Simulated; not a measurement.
NaH (rock salt, space group No. 225) at seven volumes, DFT-r²SCAN with PAW potentials, scaled uniformly. One row is withheld.

| V (Å³/atom) | P (GPa) | gap on the k-mesh (eV) |
|---|---|---|
| 12.536 | 2.75 | 4.60 |
| 12.949 | 1.70 | 4.53 |
| 13.363 | 0.79 | 4.47 |
| 13.776 | 0.01 | 4.42 |
| 14.189 | ? | ? |
| 14.602 | -1.27 | 4.31 |
| 15.016 | -1.79 | 4.26 |

Q: Fit the shown pressures and predict the withheld one.

A: P = (3/2)B₀(x^(7/2) − x^(5/2))[1 + (3/4)(B′ − 4)(x − 1)] with x = (V₀/V)^(2/3). Least squares on the six rows gives V₀ = 13.780 Å³/atom, B₀ = 24.4 GPa, B′ = 3.70. At V = 14.189, x = 0.9807 and P = -0.68 GPa. The run itself gave -0.68 GPa.

Q: Do the same for the gap.

A: A parabola in y = ln(V/V₀) gives E_g = 4.41 + (-1.9)y + (1)y² eV; at y = 0.0292 that is 4.36 eV. The run gave 4.36 eV.

Space group Fm-3m (rock salt). The r²SCAN relaxation kept the symmetry of its start; phonons on a q-mesh show no instability.

Potentials: the later of the program's two PAW sets.
